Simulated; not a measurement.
According to the unnamed program at the PBE level (PAW), Hf2O in the hexagonal phase (P6_3/mmc; Hf on 4f, O on 2b) relaxes to a = 3.166 Å, c = 10.915 Å. Hf has 3 nearest neighbours from 2.38 Å (trigonal pyramidal); O has 6 nearest neighbours from 2.38 Å (trigonal prismatic). Its formation energy from the elements is -1526 meV/atom, with no fitted shifts.

Electronic character: metallic (no gap).

The start of the workflow was typed in or built on a structure type; neither database checked (COD, Materials Project) lists it. Its standing as an ambient phase is unchecked. The cell was relaxed with PBE under the symmetry of its start; whether a distortion lowers the energy is not shown. The run is not spin-polarised. The references are the lowest solids computed at this level, not always the standard phases (solids in place of the gases). Scalar-relativistic: spin–orbit coupling is off unless named, which matters more the heavier the elements.

Potentials: the earlier of the program's two PAW sets.
